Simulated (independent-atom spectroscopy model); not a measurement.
## Simulated characterisation of GdScSi

Density 5.492 g/cm³ (from a DFT-relaxed cell); formula mass 230 g/mol; mass fractions Gd 68.3 %, Sc 19.5 %, Si 12.2 %.

**X-ray optical constants.** Computed refractive index n = 1 − δ + iβ (Henke tables, independent atoms, no near-edge structure). The attenuation length counts photoabsorption alone, and no critical angle is given where β exceeds 0.3 δ.

```
hν (eV)          δ          β  attenuation length (μm)  critical angle (°)
    159  1.644e-02  1.602e-02                   0.0387                   –
  676.8  1.351e-03  5.182e-04                    0.281                   –
    970  6.476e-04  1.750e-04                    0.581                2.06
   1740  2.591e-04  1.126e-04                    0.503                   –
 2984.3  1.038e-04  2.060e-05                     1.60               0.825
   6450  2.181e-05  1.839e-06                     8.32               0.378
   7490  1.570e-05  2.301e-06                     5.72               0.321
 8047.8  1.380e-05  2.320e-06                     5.28               0.301
17479.3  3.223e-06  1.527e-07                     37.0               0.145
```

The total electron density is 1.42 per Å³.

**Photoelectron survey.** Simulated without chemical shifts from Dirac-Slater cross sections, dipole angular factors and TPP-2M paths; analyser transmission is flat. The TPP-2M gap parameter is set to 0, which shortens the paths if the solid is an insulator. Listed are full shells bound by more than 14 eV, with kinetic energy above 150 eV and area above 1 % of the strongest (a doublet is listed only if both partners pass the cuts on binding and kinetic energy, and then whole if its stronger partner passes 1 %); Auger lines and the 2s levels of N, O and F are left out, and shallow levels are bands in real solids.

Conditions: photon energy 1486.7 eV, 90° between source and analyser.

Peaks as binding energy (eV) (assignment, relative intensity): 20.0 (Gd 5p, 7.1), 28.3 (Sc 3p, 5.0), 36.0 (Gd 5s, 2.5), 51.1 (Sc 3s, 3.5), 99.2 (Si 2p3/2, 3.8), 99.8 (Si 2p1/2, 1.9), 142.6 (Gd 4d, 75.4), 149.7 (Si 2s, 7.8), 271.0 (Gd 4p3/2, 27.7), 286.0 (Gd 4p1/2, 12.4), 378.6 (Gd 4s, 10.7), 398.7 (Sc 2p3/2, 25.9), 403.6 (Sc 2p1/2, 13.3), 498.0 (Sc 2s, 19.2), 1189.6 (Gd 3d5/2, 100.0), 1221.9 (Gd 3d3/2, 63.0).

**Photon attenuation.** Calculated by the mixture rule from the Elam, Ravel and Sieber tables (narrow beam).

| hν (keV) | μ/ρ (cm²/g) | half-value layer (mm) | photo (%) | coherent (%) | incoherent (%) |
| --- | --- | --- | --- | --- | --- |
| 7.08 | 164.0 | 0.00769 | 97.8 | 2.2 | 0.0 |
| 8.048 | 316.6 | 0.00399 | 99.0 | 1.0 | 0.0 |
| 30 | 11.17 | 0.113 | 92.6 | 6.4 | 1.0 |
| 40 | 5.195 | 0.243 | 88.9 | 8.9 | 2.2 |
| 72.1 | 5.107 | 0.247 | 94.1 | 3.6 | 2.3 |
| 100 | 2.196 | 0.575 | 90.0 | 4.8 | 5.2 |
| 199 | 0.4236 | 2.98 | 69.0 | 7.2 | 23.8 |
| 300 | 0.1983 | 6.37 | 47.9 | 7.1 | 45.0 |
| 356 | 0.1546 | 8.17 | 39.0 | 6.6 | 54.4 |
| 511 | 0.1025 | 12.3 | 23.5 | 5.0 | 71.5 |

**Electron-excited X-ray lines.** Calculated thin-foil intensities (RBEB ionisation, xraylib yields and rates) for an ideal detector. Only a fixed set of main lines is modelled (Kα, Kβ; from Sc Lℓ, Lη, Lα, Lβ1-4,6,15, Lγ1-3; from Gd Mα and Mβ, which are rough), and Siegbahn partners within 80 eV are merged at their weighted mean. Lines under 0.5 % are left out.

Conditions: 300 keV beam, spectrum up to 40 keV.

Peaks as energy (keV) (assignment, relative intensity): 0.348 (Sc Lℓ, 9.3), 0.353 (Sc Lη, 4.5), 0.396 (Sc Lα1,2, 10.1), 0.400 (Sc Lβ1, 5.1), 0.468 (Sc Lβ3,4, 2.8), 1.185 (Gd Mα1,2, 52.2), 1.217 (Gd Mβ, 20.9), 1.740 (Si Kα1,2, 82.3), 1.836 (Si Kβ1,3, 2.3), 4.089 (Sc Kα1,2, 100.0), 4.460 (Sc Kβ1,3, 12.8), 5.362 (Gd Lℓ, 3.9), 6.050 (Gd Lη, 1.2), 6.054 (Gd Lα1,2, 94.7), 6.687 (Gd Lβ4, 8.3), 6.713 (Gd Lβ1, 42.6), 6.832 (Gd Lβ3, 11.8), 6.867 (Gd Lβ6, 0.91), 7.102 (Gd Lβ2,15, 16.1), 7.790 (Gd Lγ1, 7.5), 8.098 (Gd Lγ2,3, 4.9).
